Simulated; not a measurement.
## RaF₂ in the fluorite structure

**What was measured.** A cell as deposited of cubic RaF2 (space group Fm-3m), temperature not stated, from the Crystallography Open Database (1963), has a = 6.368 Å and 21.52 Å³/atom.

Method: r²SCAN, scalar-relativistic; no spin polarisation; PAW, 600 eV, 6×6×6 k-mesh, Gaussian smearing of 0.05 eV. The datasets are the program's generated set soft_2.

```cif
data_structure
_symmetry_space_group_name_H-M 'Fm-3m'
_symmetry_Int_Tables_number 225
_cell_length_a 6.3905
_cell_length_b 6.3905
_cell_length_c 6.3905
_cell_angle_alpha 90.000
_cell_angle_beta 90.000
_cell_angle_gamma 90.000
_cell_volume 260.98
loop_
_atom_site_label
_atom_site_type_symbol
_atom_site_symmetry_multiplicity
_atom_site_Wyckoff_symbol
_atom_site_fract_x
_atom_site_fract_y
_atom_site_fract_z
_atom_site_occupancy
Ra1 Ra 4 a 0.00000 0.00000 0.00000 1
F1 F 8 c 0.25000 0.75000 0.75000 1
```

The start was a prototype's sites filled with these elements; the Crystallography Open Database holds the compound in this structure.

The cell above was scaled in volume, its shape and atoms being fixed by the lattice's symmetry. Energies are counted from the cell above.

| V (Å³/atom) | ΔE (meV/atom) | P from the stress (GPa) |
| --- | --- | --- |
| 20.879 | 6.53 | 2.50 |
| 21.314 | 1.58 | 1.18 |
| 21.749 | 0.00 | 0.00 |
| 22.184 | 1.43 | -1.04 |
| 22.619 | 5.55 | -1.97 |
| 23.271 | 16.12 | -3.18 |

Task: Do the energies and the pressures agree? Compare −ΔE/ΔV between neighbouring points (1 meV/Å³ = 0.1602 GPa) with the mean of their pressures.

Result: 
```json
{"interval (Å³/atom)": "20.88 to 21.31", "−ΔE/ΔV (GPa)": "1.8", "mean P (GPa)": "1.8"}
{"interval (Å³/atom)": "21.31 to 21.75", "−ΔE/ΔV (GPa)": "0.6", "mean P (GPa)": "0.6"}
{"interval (Å³/atom)": "21.75 to 22.18", "−ΔE/ΔV (GPa)": "-0.5", "mean P (GPa)": "-0.5"}
{"interval (Å³/atom)": "22.18 to 22.62", "−ΔE/ΔV (GPa)": "-1.5", "mean P (GPa)": "-1.5"}
{"interval (Å³/atom)": "22.62 to 23.27", "−ΔE/ΔV (GPa)": "-2.6", "mean P (GPa)": "-2.6"}
```
They differ by 0.02 GPa at most.

Task: What do the two routes give for V0, B0 and B0′?

Result: A third-order Birch–Murnaghan fit of the energies: V0 = 21.75 Å³/atom, B0 = 55 GPa, B0′ = 4.7. A polynomial of P in ln V, with B = −dP/d ln V at P = 0: V0 = 21.75 Å³/atom, B0 = 55 GPa, B0′ = 4.8.

B0·V0 = 55.3 GPa × 21.75 Å³ = 7.51 eV/atom sets the scale: near the minimum ΔE ≈ ½ B0 V0 x², with x = V/V0 − 1, and a pressure of 0.6 GPa squeezes the volume by about 1 %. At the ends of the curve: x = −4.0 % predicts 6.0 meV/atom and the run gives 6.5; x = +7.0 % predicts 18.3 meV/atom and the run gives 16.1. Compression costs more and expansion less than the parabola says, since the crystal stiffens as it shrinks; B0′ measures that.

**Comparison.** The computed cell (6.391 Å, 21.75 Å³/atom) differs from the database's by +1.1 % in volume, about +0.4 % in length. The static lattice lacks zero-point motion and thermal expansion, roughly 1.0 to 2.6 % in volume at 300 K (room temperature assumed) by Grüneisen's rule, γ·3k_BT/(B0·V0) with γ of 1 to 2.5, so this level's own overestimate is larger than the figure, nearer 2 to 4 %.

These numbers lack spin–orbit coupling.

Time and hardware: 6 of the runs behind this (r2SCAN single point; inputs of 3 atoms) took 1.7 to 8.2 s of wall time each (median 2.1 s), on 4 threads of Intel Xeon Platinum 8375C (Ice Lake). Launch command: `dft run input.yaml --threads 4 --pin off --max-ram 8192MiB --backend cpu --events-out ev --progress --plain --runs-dir out`. The hosts were shared, so the times are rough. The program was a development build.
